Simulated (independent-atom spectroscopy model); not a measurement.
## Ba₂ZnWO₆: X-ray fluorescence

Material: Ba₂ZnWO₆, density 7.698 g/cm³ (from a cell in the Crystallography Open Database). Simulated primary fluorescence of a thick homogeneous sample (Sherman equation, xraylib cascade cross sections); no secondary enhancement or detector response. Only a fixed set of main lines is modelled (Kα, Kβ; from Sc Lℓ, Lη, Lα, Lβ1-4,6,15, Lγ1-3; from Gd Mα and Mβ, which are rough), and Siegbahn partners within 80 eV are merged at their weighted mean. Lines under 1 keV or 0.3 % are left out.

Input settings:

```yaml
task: "xrf"
elements: ["Ba", "Zn", "W", "O"]
counts: [2, 1, 1, 6]
density: 7.698   # g/cm^3
photon_energy: 40.0   # keV
incidence_angle: 45   # deg
take_off_angle: 45   # deg
```

Conditions: 40 keV photons, incidence 45°, take-off 45° from the surface.

```tsv
energy (keV)	assignment	relative intensity	depth (μm)
4.465	Ba Lα1,2	0.70	2.2
4.827	Ba Lβ1	0.44	2.7
8.391	W Lα1,2	0.73	4.7
8.631	Zn Kα1,2	0.66	5.0
9.672	W Lβ1	0.62	5.6
31.817	Ba Kα2	53.5	36
32.194	Ba Kα1	100.0	37
36.353	Ba Kβ1,3	33.2	41
37.257	Ba Kβ2	7.2	42
```

The depth is the 1/e sampling depth of each line in this geometry.

No peak is listed for O: its lines are not excited, lie outside the range or fall under the cut.
